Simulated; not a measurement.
Here is the system:

GdMg:
```
GdMg
1.0
    3.83468     0.00000     0.00000
    0.00000     3.83468     0.00000
    0.00000     0.00000     3.83468
Gd Mg
1 1
Direct
  0.50000   0.50000   0.50000
  0.00000   0.00000   0.00000
```
The run is spin-polarised.

This is the r²SCAN-relaxed structure.

Question: All from r²SCAN in a plane-wave PAW code, unless another level is named. Predict the Bader charges.

Answer: Gd +0.59, Mg -0.59 e.

Space group Pm-3m (CsCl type). The workflow started from a Materials Project entry (that database holds measured and hypothetical structures alike); the Crystallography Open Database files this formula in space group No. 221, but the cells were not matched. Its standing as an ambient phase is unchecked. The r²SCAN relaxation kept the symmetry of its start; whether a distortion lowers the energy is not shown. Spin order of the final state: ferromagnetic, chosen from 3 collinear starts compared on coarse meshes (ties went to the first, and starts can fall back to one state), not a proven ground state. Caveat: open 4f shells can settle in a state that is not the lowest. Other orbital occupations within this spin state were not tried. No Hubbard U is applied. Spin–orbit coupling is left out wherever it is not named.

Potentials: the later of the program's two PAW sets.
